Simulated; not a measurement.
Total density of states per atom from PBEsol in a plane-wave PAW code, in 0.25 eV bins, energy from the Fermi level:

```
E (eV) | states/eV/atom
    -7.85 |  0.00
    -7.60 |  0.00
    -7.35 |  0.00
    -7.10 |  0.00
    -6.85 |  0.00
    -6.60 |  0.00
    -6.35 |  0.00
    -6.10 |  0.00
    -5.85 | # 0.03
    -5.60 | ## 0.10
    -5.35 | ####### 0.31
    -5.10 | ########### 0.50
    -4.85 | ########### 0.48
    -4.60 | ################### 0.83
    -4.35 | ############ 0.55
    -4.10 | #################### 0.88
    -3.85 | ##################### 0.94
    -3.60 | ############## 0.64
    -3.35 | ####################### 1.03
    -3.10 | ##################### 0.93
    -2.85 | #################### 0.89
    -2.60 | ############# 0.57
    -2.35 | ################# 0.74
    -2.10 | ###################### 0.99
    -1.85 | ########################## 1.18
    -1.60 | ############################## 1.34
    -1.35 | ########################### 1.22
    -1.10 | #################### 0.90
    -0.85 | ######################### 1.11
    -0.60 | ########################### 1.21
    -0.35 | ################# 0.77
    -0.10 | ##################### 0.95
     0.15 | #################### 0.87
     0.40 | ############## 0.62
     0.65 | ################# 0.74
     0.90 | ############ 0.54
     1.15 | ## 0.08
     1.40 | # 0.04
     1.65 |  0.01
     1.90 |  0.00
     2.15 |  0.00
     2.40 |  0.00
     2.65 |  0.00
     2.90 | # 0.04
     3.15 | ### 0.15
     3.40 | ###### 0.27
     3.65 | ########### 0.50
     3.90 | ################# 0.75
     4.15 | ############ 0.52
     4.40 | ############# 0.56
     4.65 | ##################### 0.91
```

Which compound is it?
(A) SiBCN, R3m (B on 3a, N on 3a, Si on 3a, C on 3a)
(B) LaNiO3, R-3c (La on 6a, Ni on 6b, O on 18e)
(C) LaN, zinc blende
(D) ScNiN2, R-3m (Sc on 3b, Ni on 3a, N on 6c)

D, ScNiN2, R-3m (Sc on 3b, Ni on 3a, N on 6c). Within 0.5 eV of the Fermi level: N 2p 48 %, Ni 3d 37 %, Sc 3d 7 %, Ni 4s 5 %. Projections are on Löwdin-orthogonalised atomic valence shells; empty p or d shells of many metals are not among them.

The start of the workflow was typed in or built on a structure type; neither database checked (COD, Materials Project) lists it. Its standing as an ambient phase is unchecked. The cell was relaxed with PBEsol under the symmetry of its start; whether a distortion lowers the energy is not shown. The final state is ferromagnetic, the only order run, not a proven ground state. No Hubbard U is applied.

Potentials: the earlier of the program's two PAW sets. The files were generated under PBE; for other functionals the program regenerates the frozen cores, and for LDA and PBEsol the local potential too.
